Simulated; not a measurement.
The cell whose phonons are given is a generated cell of SiNi: the first start was made by placing the elements on the sites of a structure type, and the end was not matched to a known phase here, so it may be hypothetical. Known forms of SiNi include space group No. 62.

Phonons of a relaxed structure of SiNi by density-functional perturbation theory (low response-accuracy setting, no LO–TO term) at Γ and zone-boundary points with q components 0 or ½ of the primitive reciprocal vectors. Method: PBEsol (plane waves to 420 eV, PAW, scalar-relativistic). Γ-centred k-mesh 18×18×18, Fermi–Dirac smearing 0.05 eV. The values are rounded to 5 cm⁻¹; in metals and narrow-gap cells they move by 10 % and more with mesh and smearing.

```xyz
4
Lattice="-1.7221 1.7221 3.7166 1.7221 -1.7221 3.7166 1.7221 1.7221 -3.7166" Properties=species:S:1:pos:R:3 pbc="T T T"
Si     0.0000     1.7221     1.8583
Si     0.0000     0.0000     0.0000
Ni     0.0000     0.0000     3.7166
Ni     1.7221     0.0000     1.8583
```

Space group I4₁/amd (No. 141).

### Question
Is this structure dynamically stable at those wavevectors?

### Answer
It is dynamically unstable: imaginary modes at M (½, ½, ½) (75i cm⁻¹).

### Question
Give the phonon wavenumbers.

### Answer
```csv
q,wavenumbers (cm⁻¹; i marks imaginary)
Γ,"0 (×3), 145 (×2), 175, 245, 250 (×2), 325 (×2), 365"
"N (½, 0, 0)","85, 90, 135, 175, 180, 210, 225, 235, 255, 315, 360, 365"
"X (½, ½, 0)","40 (×2), 140 (×2), 195 (×2), 225 (×2), 320 (×2), 360 (×2)"
"M (½, ½, ½)","75i (×2), 180 (×2), 190 (×2), 225 (×2), 300 (×2), 340 (×2)"
```

No spin polarisation in the result. A magnetic state may lie lower.
